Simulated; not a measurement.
Si:
```
CELL_PARAMETERS angstrom
      0.00000     7.37178     7.37178
      7.37178     0.00000     7.37178
      7.37178     7.37178     0.00000
ATOMIC_POSITIONS crystal
  Si 0.50000 0.50000 0.50000
  Si 0.75000 0.75000 0.75000
  Si 0.38968 0.38968 0.38968
  Si 0.41903 0.86032 0.86032
  Si 0.38968 0.38968 0.83097
  Si 0.86032 0.41903 0.86032
  Si 0.83097 0.38968 0.38968
  Si 0.86032 0.86032 0.86032
  Si 0.38968 0.83097 0.38968
  Si 0.86032 0.86032 0.41903
  Si 0.36444 0.75289 0.75289
  Si 0.12022 0.49711 0.88556
  Si 0.75289 0.36444 0.12978
  Si 0.49711 0.12022 0.49711
  Si 0.12978 0.75289 0.75289
  Si 0.49711 0.88556 0.49711
  Si 0.75289 0.12978 0.36444
  Si 0.88556 0.49711 0.12022
  Si 0.75289 0.36444 0.75289
  Si 0.88556 0.12022 0.49711
  Si 0.12978 0.75289 0.36444
  Si 0.49711 0.49711 0.12022
  Si 0.75289 0.12978 0.75289
  Si 0.49711 0.49711 0.88556
  Si 0.36444 0.75289 0.12978
  Si 0.12022 0.88556 0.49711
  Si 0.75289 0.75289 0.36444
  Si 0.49711 0.88556 0.12022
  Si 0.36444 0.12978 0.75289
  Si 0.12022 0.49711 0.49711
  Si 0.75289 0.75289 0.12978
  Si 0.88556 0.49711 0.49711
  Si 0.12978 0.36444 0.75289
  Si 0.49711 0.12022 0.88556
```

Relaxed with PBE. Special points in fractions of this cell's reciprocal vectors: Γ (0.000, 0.000, 0.000); X (0.500, 0.000, 0.500); U (0.625, 0.250, 0.625); K (0.375, 0.375, 0.750); L (0.500, 0.500, 0.500); W (0.500, 0.250, 0.750).

Problem. List the band energies nearest the valence-band maximum at these points for PBE (plane waves, PAW).

Solution. In eV from the valence-band maximum; about four levels below and three above (degenerate sets whole), none deeper than 8.9 eV; points with the same levels are listed once.

```
k                             below                     above
-  --------------------------------  ------------------------
Γ  -0.55 -0.55 -0.55 0.00 0.00 0.00  1.24 1.32 1.34 1.34 1.34
X           -0.46 -0.46 -0.36 -0.36       0.55 0.55 1.15 1.15
U           -0.56 -0.54 -0.45 -0.34            0.68 0.83 1.10
L     -0.46 -0.46 -0.40 -0.40 -0.34            0.54 0.69 1.05
W           -0.58 -0.58 -0.56 -0.56       0.83 0.83 1.18 1.18
```

Space group Fd-3m. The first step of the workflow began from a Materials Project structure, measured or hypothetical. Its sites differ from those of the usual phase in this space group: another stacking or structure type. The cell was relaxed with PBE under the symmetry of its start; whether a distortion lowers the energy is not shown.

Potentials: the earlier of the program's two PAW sets.
